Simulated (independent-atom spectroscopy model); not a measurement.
## X-ray reflectivity of ZnSe / SiC

Calculated: specular X-ray reflectivity by Parratt recursion with Névot-Croce roughness and Henke factors; no beam divergence or background; θ is the grazing angle of incidence, not 2θ. Photon energy 8047.8 eV; layers from the top.

```
layer  density (g/cm³)  thickness (nm)  roughness of its top (nm)
 ZnSe             4.65            2.06                       0.58
  SiC             3.21       substrate                       0.32
```

```
θ (°)  log₁₀ R
  0.1    -0.01
 0.15    -0.01
  0.2    -0.02
 0.25    -0.06
  0.3    -0.92
 0.35    -1.36
  0.4    -1.67
 0.45    -1.91
  0.5    -2.11
 0.55    -2.29
  0.6    -2.45
 0.65    -2.60
  0.7    -2.73
 0.75    -2.86
  0.8    -2.98
 0.85    -3.10
  0.9    -3.21
 0.95    -3.32
    1    -3.43
 1.05    -3.54
  1.1    -3.65
 1.15    -3.76
  1.2    -3.87
 1.25    -3.98
  1.3    -4.09
 1.35    -4.20
  1.4    -4.32
 1.45    -4.44
  1.5    -4.56
 1.55    -4.69
  1.6    -4.82
 1.65    -4.96
  1.7    -5.10
 1.75    -5.24
  1.8    -5.40
 1.85    -5.56
  1.9    -5.74
 1.95    -5.92
    2    -6.11
 2.05    -6.31
  2.1    -6.52
 2.15    -6.72
  2.2    -6.89
 2.25    -7.00
  2.3    -7.04
 2.35    -7.04
  2.4    -7.01
 2.45    -6.97
  2.5    -6.94
 2.55    -6.92
```

The reflectivity stays below one half from 0.3° on. Away from its ends the grid shows 1 minimum deeper than 0.02 in log₁₀ R, and log₁₀ R is -6.9 at 2.55°.
